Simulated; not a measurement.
Relaxed-ion elastic tensor of AlB2 in space group P6/mmm (No. 191; Al on 1a, B on 2d) in GPa (Voigt order), DFT-LDA with PAW potentials; density 3.26 g/cm³, 8.25 Å³ per atom.

```
 595   104   2.5   0.0   0.0   0.0
 104   595   2.5   0.0   0.0   0.0
 2.5   2.5   427   0.0   0.0   0.0
 0.0   0.0   0.0  46.3   0.0   0.0
 0.0   0.0   0.0   0.0  46.3   0.0
 0.0   0.0   0.0   0.0   0.0   245
```

Task: Is the crystal mechanically stable?

Result: Yes: the smallest eigenvalue of C is 46.3 GPa.

Task: Work out the Voigt, Reuss and Hill averages.

Result: K_V = 204, K_R = 193, K_H = 199; G_V = 168, G_R = 90.2, G_H = 129 GPa.

Task: Give Young's modulus, Poisson's ratio, Pugh's ratio and the universal anisotropy index.

Result: E = 9KG/(3K + G) = 319 GPa; ν = 0.23; K/G = 1.54 (brittle by the Pugh limit of 1.75); A_U = 5G_V/G_R + K_V/K_R − 6 = 4.37.

Task: Estimate the sound speeds and the Debye temperature.

Result: v_l = √((K + 4G/3)/ρ) = 10700 m/s, v_t = √(G/ρ) = 6290 m/s, mean 6970 m/s; Θ = (h/k)(3n/4πV)^(1/3) v_m = 1030 K.

Task: How much does each axis shrink under pressure?

Result: Linear compressibilities β_i = Σ_j S_ij (j = 1 to 3): x 1.4, y 1.4, z 2.3 per TPa.

The LDA relaxation kept the symmetry of its start; of distortions, only those at the zone centre were tested. As this level gives no gap, shear constants depend on the k-mesh and smearing (Fermi–Dirac, 0.1 eV here).

Potentials: the later of the program's two PAW sets.
